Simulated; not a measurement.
ZnSnN$_{2}$ in space group R-3m (No. 166; Sn on 3a, Zn on 3b, N on 6c) at seven volumes, LDA (plane waves, PAW), shape and atoms relaxed at each. One row is withheld.

```json
[
 {"V (Å³/atom)": "9.857", "P (GPa)": "23.19", "gap on the k-mesh (eV)": "1.03"},
 {"V (Å³/atom)": "10.182", "P (GPa)": "14.12", "gap on the k-mesh (eV)": "0.91"},
 {"V (Å³/atom)": "10.507", "P (GPa)": "6.46", "gap on the k-mesh (eV)": "0.79"},
 {"V (Å³/atom)": "10.832", "P (GPa)": "0.01", "gap on the k-mesh (eV)": "0.68"},
 {"V (Å³/atom)": "11.157", "P (GPa)": "-5.42", "gap on the k-mesh (eV)": "0.58"},
 {"V (Å³/atom)": "11.482", "P (GPa)": "-9.98", "gap on the k-mesh (eV)": "0.49"},
 {"V (Å³/atom)": "11.807", "P (GPa)": "?", "gap on the k-mesh (eV)": "?"}
]
```

Q: Fit the shown pressures and predict the withheld one.

A: Third-order Birch–Murnaghan: P = (3/2)B₀(x^(7/2) − x^(5/2))[1 + (3/4)(B′ − 4)(x − 1)] with x = (V₀/V)^(2/3). Least squares on the six rows gives V₀ = 10.833 Å³/atom, B₀ = 196.7 GPa, B′ = 4.69. At V = 11.807, x = 0.9442 and P = -13.85 GPa. The run itself gave -13.79 GPa.

Q: Do the same for the gap.

A: A parabola in y = ln(V/V₀) gives E_g = 0.68 + (-3.5)y + (3)y² eV; at y = 0.0861 that is 0.40 eV. The run gave 0.33 eV, so one smooth curve does not hold; the edges may move to other bands or points.

A made-up cell: these elements were put on the sites of a structure type; neither database checked (COD, Materials Project) lists it. Whether it is the stable phase at ambient conditions was not checked. Symmetry was held in the LDA relaxation; its stability against distortions is not shown here. Spin–orbit coupling is left out wherever it is not named.

Potentials: the later of the program's two PAW sets.
